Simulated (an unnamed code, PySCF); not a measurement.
Task: A design asks for mean static polarisability 32 to 47 bohr³ (PBE/def2-TZVPD, PySCF); atomisation energy 760 to 1000 kcal/mol (CCSD(T)/CBS(cc-pVTZ,cc-pVQZ) + [CCSDT(Q) - CCSD(T)]/cc-pVDZ + core + X2C, the unnamed code); orbital gap 4.6 to 6.8 eV (r2SCAN/def2-TZVPD, PySCF). Which of the computed substances qualify?

Result: One answer among several that fit: 

```
substance           mean static polarisability  atomisation energy  orbital gap                                                                                             conditions
------------------  --------------------------  ------------------  -----------  -----------------------------------------------------------------------------------------------------
C2H7N (SMILES CNC)                  40.2 bohr³      871.2 kcal/mol      5.81 eV  gas phase, geometry B3LYP-D3(BJ)/def2-TZVP; electronic, to ground-state atoms. No spin-orbit coupling
```

Stability and synthesis are not judged here.
